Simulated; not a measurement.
BAs:
```cif
data_As4B4
_chemical_formula_sum 'B4 As4'
_space_group_name_H-M_alt 'F-43m'
_space_group_IT_number 216
_space_group_name_Hall 'F -4 2 3'
_cell_length_a 4.76778
_cell_length_b 4.76778
_cell_length_c 4.76778
_cell_angle_alpha 90.000
_cell_angle_beta 90.000
_cell_angle_gamma 90.000
loop_
_atom_site_label
_atom_site_type_symbol
_atom_site_symmetry_multiplicity
_atom_site_Wyckoff_symbol
_atom_site_fract_x
_atom_site_fract_y
_atom_site_fract_z
_atom_site_occupancy
B1 B 4 c 0.25000 0.25000 0.25000 1
As1 As 4 a 0.00000 0.00000 0.00000 1
```
(The calculation used a cell of 2 atoms; values per cell refer to that cell.)

Relaxed with PBEsol. Plane-wave PAW PBEsol gives a gap of 1.08 eV.

Task: What gap does HSE06 give on the same cell (PAW)?

Result: 1.82 eV, 0.74 eV more. The hybrid was solved on a coarser mesh and at special points; the gap given is the minimum over both.

```json
[
 {"k": "Γ", "v1 PBEsol": "0.00", "c1 PBEsol": "3.25", "v1 HSE06": "?", "c1 HSE06": "?"},
 {"k": "X", "v1 PBEsol": "-4.12", "c1 PBEsol": "1.31", "v1 HSE06": "?", "c1 HSE06": "?"},
 {"k": "L", "v1 PBEsol": "-1.84", "c1 PBEsol": "2.68", "v1 HSE06": "-2.00", "c1 HSE06": "3.59"},
 {"k": "W", "v1 PBEsol": "-5.27", "c1 PBEsol": "5.19", "v1 HSE06": "?", "c1 HSE06": "?"},
 {"k": "K", "v1 PBEsol": "-3.52", "c1 PBEsol": "1.95", "v1 HSE06": "?", "c1 HSE06": "?"}
]
```

Task: Top valence (v1) and lowest conduction level (c1) in eV from each method's valence maximum (which need not be a listed point): supply the withheld HSE06 values.

Result: 
- X, v1 HSE06: -4.50
- X, c1 HSE06: 2.06
- W, v1 HSE06: -5.70
- W, c1 HSE06: 6.18
- K, v1 HSE06: -3.84
- K, c1 HSE06: 2.75
- Γ, v1 HSE06: 0.00
- Γ, c1 HSE06: 4.12

Cost on shared cores: the PBEsol run (SCF on a 10×10×10 mesh, then bands and DOS) roughly 14 core-seconds, the HSE06 run (SCF on 7×7×7, then a few points) very roughly 70 core-seconds; the tasks are unlike.

The PBEsol relaxation kept the symmetry of its start. Scalar-relativistic: spin–orbit coupling is off unless named, which matters more the heavier the elements.

Potentials: the earlier of the program's two PAW sets. The files were generated under PBE; for other functionals the program regenerates the frozen cores, and for LDA and PBEsol the local potential too.
